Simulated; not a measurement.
According to LDA (plane waves, PAW), MgSe in the wurtzite structure (P6_3mc) relaxes to a = 4.172 Å, c = 6.715 Å. Mg has 4 nearest neighbours from 2.54 Å (tetrahedral); Se has 4 nearest neighbours from 2.54 Å (tetrahedral). Its formation energy from the elements is -1.24 eV/atom, with no fitted shifts.

The Kohn–Sham gap is 2.55 eV (direct). The valence maximum lies at Γ and the conduction minimum at Γ. The electron mass is 0.18, 0.19, 0.19 mₑ (principal values). The hole mass is 0.17, 3.1, 3.1 mₑ (principal values).

An equation-of-state fit gives a bulk modulus of 506 kbar. The relaxed-ion elastic constants in GPa are C11 = 72.9, C12 = 43.6, C13 = 37.8, C33 = 72.6, C44 = 14.1. The elastic constants imply a Debye temperature near 241 K. Perturbation theory gives ε∞ = 4.75 (xx = yy), 4.89 (zz). Letting the ions move raises it to ε0 = 7.04 (xx = yy), 7.64 (zz). Born charges are Mg +1.89, Se -1.89 e. The phonon dispersion is stable (no imaginary branch). Without the LO–TO term the highest mode at Γ lies at 296 cm⁻¹.

The workflow started from a Materials Project entry (that database holds measured and hypothetical structures alike); the Crystallography Open Database copy checked does not list it. COD files the formula under space group No. 225. Its standing as an ambient phase is unchecked. The LDA relaxation kept the symmetry of its start. The references are the lowest solids computed at this level, not always the standard phases. Scalar-relativistic: spin–orbit coupling is off unless named, which matters more the heavier the elements.

Potentials: the earlier of the program's two PAW sets. The files were generated under PBE; for other functionals the program regenerates the frozen cores, and for LDA and PBEsol the local potential too.
